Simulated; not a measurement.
A plane-wave DFT run (scalar-relativistic PAW potentials unless the input names others): input and command.

```yaml
crystal:
  lattice:
    - [5.5404951031, 0.0, 0.0]
    - [-2.7702475515, 4.7982095088, 0.0]
    - [0.0, 0.0, 6.3308554803]
  atoms:
    - { symbol: Tl, position: [0.3333333333, 0.6666666667, 0.0] }
    - { symbol: Tl, position: [0.6666666667, 0.3333333333, 0.0] }
    - { symbol: Ge, position: [0.0, 0.0, 0.0] }
    - { symbol: Se, position: [0.5, 0.0, 0.5] }
    - { symbol: Se, position: [0.5, 0.5, 0.5] }
    - { symbol: Se, position: [0.0, 0.5, 0.5] }
basis:
  ecutwfc: 420
kpoints:
  mp_grid: { grid: [12, 12, 6] }
hamiltonian:
  xc: pbe
scf:
  occupations: { method: cold, width: 0.1 }
output:
  forces: true
  eigenvalues: true
  stress: true
relax:
  adjacent_minimum: "off"
  f_tol: 0.02
  max_steps: 80
  cell: { stress_tol: 0.05 }
  max_displacement: 0.1
```

```bash
dft run input.yaml --threads 1 --pin off --max-ram 2560MiB --backend cpu --events-out ev --progress --plain --runs-dir out
```

Abridged log:
```
Basis set: ecut = 420 eV, 3285 PW (Γ), exchange–correlation on 80×80×90 points (8 copies of the dense FFT grid, shifted against one another)
Bands: 53, of which v1, the nominal top of the filled ones, is band 44 counted from 1 (43 counted from 0)
Symmetry: 24 space group operations
k-points: 76 of 864
SCF iter   1: F=—  HF=-43588.956344 eV  |F-HF|=—  |Δ(HF+E_count)|=         —  Δρ=3.04e-3  dr2=2.17e-2  ethr=1.77e-3  ⟨swp⟩=6.2  Hψ=14589  notcnv=0  defer=10
SCF iter   2: F=—  HF=-43588.948924 eV  |F-HF|=—  |Δ(HF+E_count)|=   7.42e-3  S|Δr|=    0.00e0  Δρ=9.84e-4  dr2=1.70e-3  ethr=2.46e-5  ⟨swp⟩=2.0  Hψ=6460  notcnv=0  defer=17
SCF iter   3: F=—  HF=-43588.948393 eV  |F-HF|=—  |Δ(HF+E_count)|=   5.31e-4  S|Δr|=    0.00e0  Δρ=2.02e-4  dr2=7.75e-5  ethr=1.93e-6  ⟨swp⟩=2.0  Hψ=6083  notcnv=0  defer=17
SCF iter   4: F=—  HF=-43588.948415 eV  |F-HF|=—  |Δ(HF+E_count)|=   2.17e-5  S|Δr|=    0.00e0  Δρ=7.86e-5  dr2=1.48e-5  ethr=8.81e-8  ⟨swp⟩=2.0  Hψ=6927  notcnv=0  defer=17
SCF iter   5: F=—  HF=-43588.948410 eV  |F-HF|=—  |Δ(HF+E_count)|=   4.47e-6  S|Δr|=    0.00e0  Δρ=2.69e-5  dr2=2.24e-6  ethr=1.68e-8  ⟨swp⟩=2.0  Hψ=6056  notcnv=0  defer=17
SCF iter   6: F=—  HF=-43588.948411 eV  |F-HF|=—  |Δ(HF+E_count)|=   7.53e-7  S|Δr|=    0.00e0  Δρ=1.20e-5  dr2=4.46e-7  ethr=2.54e-9  ⟨swp⟩=2.0  Hψ=6083  notcnv=0  defer=17
SCF iter   7: F=-43588.948411 eV  HF=-43588.948411 eV  |F-HF|=5.53e-10  |Δ(HF+E_count)|=   9.20e-8  S|Δr|=    0.00e0  Δρ=3.25e-6  dr2=2.64e-8  ethr=1.14e-10  ⟨swp⟩=8.3  Hψ=15983  notcnv=0
SCF 1 converged in 7 iterations: F = -43588.948411 eV  dr2 = 2.64e-8
relax step   1: F+E_penalty+E_count = -43588.94841115 eV  Δ(F+E_penalty+E_count) = +0.000e0 eV  max|allowed force component| = 1.311e-17 eV/Å  Δτ_max = 0.0000 Å  P = -0.098 GPa  Ω = 168.302 Å³  (7 SCF iters, dr2 threshold 1.00e-7 eV, accepted)
Crystal: 6 atoms, lattice volume = 166.782 Å³
Basis set: ecut = 420 eV, 3273 PW (Γ), exchange–correlation on 80×80×90 points (8 copies of the dense FFT grid, shifted against one another)
Initial density: handed on by an earlier stage of this run
Initial wavefunctions: those handed on with the density
SCF iter   1: F=—  HF=-43588.968656 eV  |F-HF|=—  |Δ(HF+E_count)|=         —  Δρ=1.21e-3  dr2=8.59e-3  ethr=9.73e-6  ⟨swp⟩=2.0  Hψ=19961  notcnv=0
   ...
SCF iter   5: F=-43588.967422 eV  HF=-43588.967422 eV  |F-HF|=1.82e-7  |Δ(HF+E_count)|=   3.84e-7  S|Δr|=    0.00e0  Δρ=7.81e-6  dr2=1.14e-7  ethr=2.03e-10  ⟨swp⟩=3.0  Hψ=17856  notcnv=0
SCF 3 converged in 5 iterations: F = -43588.967422 eV  dr2 = 1.14e-7
relax step   3: F+E_penalty+E_count = -43588.96742202 eV  Δ(F+E_penalty+E_count) = -7.986e-4 eV  max|allowed force component| = 3.585e-17 eV/Å  Δτ_max = 0.0000 Å  P = +0.033 GPa  Ω = 166.155 Å³  energy of the carried Pulay correction = +3.104e-4 eV  (5 SCF iters, dr2 threshold 1.78e-7 eV, accepted)
Initial wavefunctions: pseudopotential atomic-orbital guess (no wavefunctions were taken with the density)
SCF iter   1: F=—  HF=-43588.965486 eV  |F-HF|=—  |Δ(HF+E_count)|=         —  Δρ=2.56e-4  dr2=2.75e-6  ethr=1.77e-8  ⟨swp⟩=3.1  Hψ=25654  notcnv=0
SCF iter   2: F=—  HF=-43588.967115 eV  |F-HF|=—  |Δ(HF+E_count)|=   1.63e-3  S|Δr|=    0.00e0  Δρ=1.43e-5  dr2=2.74e-7  ethr=3.13e-9  ⟨swp⟩=2.4  Hψ=6281  notcnv=0
SCF iter   3: F=—  HF=-43588.967114 eV  |F-HF|=—  |Δ(HF+E_count)|=   6.86e-7  S|Δr|=    0.00e0  Δρ=9.17e-6  dr2=8.34e-8  ethr=3.12e-10  ⟨swp⟩=2.0  Hψ=6249  notcnv=0
SCF iter   4: F=—  HF=-43588.967115 eV  |F-HF|=—  |Δ(HF+E_count)|=   4.44e-7  S|Δr|=    0.00e0  Δρ=2.36e-6  dr2=8.52e-9  ethr=9.47e-11  ⟨swp⟩=2.0  Hψ=6193  notcnv=0
SCF iter   5: F=—  HF=-43588.967115 eV  |F-HF|=—  |Δ(HF+E_count)|=   2.99e-8  S|Δr|=    0.00e0  Δρ=5.97e-7  dr2=9.08e-10  ethr=9.68e-12  ⟨swp⟩=2.0  Hψ=6219  notcnv=0
SCF iter   6: F=—  HF=-43588.967115 eV  |F-HF|=—  |Δ(HF+E_count)|=  3.93e-10  S|Δr|=    0.00e0  Δρ=1.53e-7  dr2=7.02e-11  ethr=1.03e-12  ⟨swp⟩=2.0  Hψ=6227  notcnv=0
SCF iter   7: F=-43588.967115 eV  HF=-43588.967115 eV  |F-HF|=0.00e0  |Δ(HF+E_count)|=  4.37e-11  S|Δr|=    0.00e0  Δρ=3.51e-8  dr2=3.69e-12  ethr=1.00e-12  ⟨swp⟩=4.0  Hψ=12019  notcnv=0
SCF 4 converged in 7 iterations: F = -43588.967115 eV  dr2 = 3.69e-12
SCF converged after 7 iterations
Stability not checked: this state was not tested for a lower state beside it, because cold or Methfessel-Paxton smearing, or corrected tetrahedra, fill the levels in a way that the test cannot read (fill_not_monotonic; see scf.lower_state_search)
Free energy (F): -43588.967115 eV
Harris-Foulkes:  -43588.967115 eV  (|F-HF|=0.00e0)
Internal energy: -43588.965823 eV  (E = F + TS)
E sigma→0 (E₀):  -43588.966684 eV
Entropy (-TS):   -0.001292 eV (-0.215 meV/atom)
Fermi energy:    8.022779 eV
--- Forces (eV/Å), atoms counted from 1 ---
  atom   1  Tl     0.00000000     0.00000000     0.00000000
  atom   2  Tl     0.00000000     0.00000000     0.00000000
  atom   3  Ge     0.00000000     0.00000000     0.00000000
  atom   4  Se     0.00000000     0.00000000     0.00000000
  atom   5  Se     0.00000000     0.00000000     0.00000000
  atom   6  Se     0.00000000     0.00000000     0.00000000
--- Stress (GPa, compression-positive) ---
        0.039578       0.000000       0.000000
        0.000000       0.039578       0.000000
        0.000000       0.000000       0.017699
  P = ⅓ Tr σ = 0.0323 GPa (0.323 kbar)
--- Relaxed structure (3 steps of the walk, 3 accepted, 1 SCFs on fresh bases) ---
  F+E_penalty+E_count = -43588.96711492 eV   max|allowed force component| = 2.043e-17 eV/Å   (the final SCF, on the basis selected at the relaxed cell)
  cell:  # Å, volume = 166.1552 Å³
    - [5.57121911, 0.0, 0.0]
    - [-2.78560955, 4.82481728, 0.0]
    - [0.0, 0.0, 6.18134135]
  atoms:
    - { symbol: Tl, position: [0.33333333, 0.66666666, 0.0] }
    - { symbol: Tl, position: [0.66666666, 0.33333333, 0.0] }
    - { symbol: Ge, position: [0.0, 0.0, 0.0] }
    - { symbol: Se, position: [0.49999999, 0.0, 0.50000000] }
    - { symbol: Se, position: [0.5, 0.5, 0.50000000] }
    - { symbol: Se, position: [0.0, 0.49999999, 0.50000000] }
```

Apart from outputs and empty bands, the input differs from a reference run on usual settings in scf.occupations.method: "gaussian" → "cold"; relax.f_tol: 0.01 → 0.02; relax.max_displacement: not typed → 0.1. The reference, at the same start, ended its own course with a relaxed volume of 27.69 Å³/atom, pressure 0.04 GPa, largest force 0.000 eV/Å, no gap on the mesh. This run converged in 24 SCF iterations over all its steps (reference: 23) with an energy at zero smearing 0.05 meV/atom below the reference's, a relaxed volume of 27.69 Å³/atom, pressure 0.03 GPa, largest force 0.000 eV/Å, no gap on the mesh.

It took 120 s on 1 thread of Arm Neoverse V2, on a shared host, peak memory 0.75 GiB.